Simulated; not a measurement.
## 97Mo nuclear quadrupole resonance in SiMo₃

Cell: an entry of the Crystallography Open Database (COD) whose atoms were relaxed with PBE, the cell held.

```cif
data_SiMo3
_symmetry_space_group_name_H-M 'Pm-3n'
_symmetry_Int_Tables_number 223
_cell_length_a 4.8890
_cell_length_b 4.8890
_cell_length_c 4.8890
_cell_angle_alpha 90.000
_cell_angle_beta 90.000
_cell_angle_gamma 90.000
loop_
_atom_site_label
_atom_site_type_symbol
_atom_site_symmetry_multiplicity
_atom_site_Wyckoff_symbol
_atom_site_fract_x
_atom_site_fract_y
_atom_site_fract_z
Si Si 2 a 0.0000 0.0000 0.0000
Mo Mo 6 c 0.2500 0.0000 0.5000
```

One atom of each set is listed.

Computed with an electronic-structure code: DFT, r2SCAN, plane waves and PAW, scalar-relativistic, 500 eV cutoff, Γ-centred 7×7×7 k-points, Fermi–Dirac smearing 0.05 eV.

97Mo: I = 5/2, Q = 255.0 mb (year-2017 value). Static lattice, zero field.

Problem. At which frequencies do the 97Mo NQR lines lie?

Solution. For I = 5/2 and η = 0 the lines are 3|C_Q|/20 and twice that; η pulls their ratio below 2.

```csv
site,atoms,V_zz (10²¹ V/m²),C_Q (MHz),η,line frequencies (MHz)
Mo,6,5.47,33.7,0.00,"5.06, 10.1"
```

Problem. And for Mo-95 (I = 5/2, Q = -22.00 mb) on Mo?

Solution. C_Q scales with Q to -2.91 MHz, with lines at 0.437, 0.873 MHz.

An axis of threefold or higher order runs through Mo, so V_zz lies along it and η is zero.

The run finds no gap above 0.1 eV (a metal, or nearly one), so the gradients can move by 10 % or more with the k-mesh. Without spin–orbit coupling (the program notes it for Mo) the gradients can shift by some per cent, and by up to a factor of two, as the program warns.

Run time: the run behind this (8 atoms in its input) took 19 s of wall time on one thread of Arm Neoverse V2, with a peak memory of 0.63 GiB. The command was `dft run input.yaml --threads 1 --pin off --max-ram 3072MiB --backend cpu --events-out ev --progress --plain --runs-dir out`. The host was shared, so the time is rough. The program was a development build.
